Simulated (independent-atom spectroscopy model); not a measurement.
## Angle-resolved photoemission from 1.5 nm Rh on Si

Calculated: angle-resolved photoelectron peak ratio of a uniform film on a substrate, with effective attenuation lengths from TPP-2M inelastic mean free paths (nominal band gaps) corrected for elastic scattering by the single-scattering albedo, Dirac-Hartree-Slater cross sections, magic-angle geometry in the dipole approximation. Angles are from the surface normal. Film Rh (11.66 g/cm³) on Si (2.33 g/cm³), photon energy 9251.7 eV, peaks Rh 2p3/2 (film) and Si 1s (substrate).

Attenuation lengths: 5.43 nm for the film peak in the film, 6.33 nm for the substrate peak in the film and 12.1 nm in the substrate.

The ratio is R = R∞·[1 − exp(−d/(L_f cos θ))]/exp(−d/(L_s cos θ)), with L_f and L_s the first two lengths and R∞ = 2.540 the ratio of the bulk signals, which holds the third.

| emission angle (°) | film/substrate ratio |
| --- | --- |
| 0 | 0.777 |
| 10 | 0.790 |
| 20 | 0.832 |
| 30 | 0.912 |
| 40 | 1.05 |
| 45 | 1.15 |
| 50 | 1.28 |
| 55 | 1.47 |
